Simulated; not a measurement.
Crystals of one space group, with the same sites and like axis ratios (Fm-3m), relaxed and computed with DFT-PBE with PAW potentials.

```
crystal  a (Å)  ΔH_f (eV/atom)  B₀ by P(V) fit (GPa)                               spin order and moments (μB)
-------  -----  --------------  --------------------  --------------------------------------------------------
V3Si     5.924           -0.30                   189  ferrimagnetic; net 0.11 per atom; largest site about 0.3
Y3Si     7.399           -0.02                  52.9                                        not spin-polarised
Zr3Si      ___             ___                   ___                                        not spin-polarised
Nb3Si    6.450           -0.16                   179                                        not spin-polarised
SiRu3    6.015            0.05                   262                                        not spin-polarised
Ta3Si    6.461            0.00                   192                                        not spin-polarised
SiW3     6.243            0.18                   264                                        not spin-polarised
```

### Question
Some entries are withheld; supply them.

### Answer

- Zr3Si, a (Å): 6.823
- Zr3Si, ΔH_f (eV/atom): -0.17
- Zr3Si, B₀ by P(V) fit (GPa): 111

Spin orders computed, not proven ground states: V3Si, Fm-3m (Si on 4a, V on 4b, V on 8c) ferrimagnetic. Constructed cells (a structure type filled with these elements, in neither database checked): V3Si, Fm-3m (Si on 4a, V on 4b, V on 8c); Y3Si, Fm-3m (Si on 4a, Y on 4b, Y on 8c); Zr3Si, Fm-3m (Si on 4a, Zr on 4b, Zr on 8c); Nb3Si, Fm-3m (Si on 4a, Nb on 4b, Nb on 8c); SiRu3, Fm-3m (Si on 4a, Ru on 4b, Ru on 8c); Ta3Si, Fm-3m (Si on 4a, Ta on 4b, Ta on 8c); SiW3, Fm-3m (Si on 4a, W on 4b, W on 8c). Unstable at this level: Y3Si, Fm-3m (Si on 4a, Y on 4b, Y on 8c). All cells were relaxed under the symmetry of their starts (and spin orders); stability against distortions was not tested throughout. Rows with no word on spin ran without spin polarisation. Scalar-relativistic: spin–orbit coupling is off unless named, which matters more the heavier the elements.

Potentials: the later of the program's two PAW sets.

Formation energies count from the lowest solids of the elements computed at the same level, not from gases.
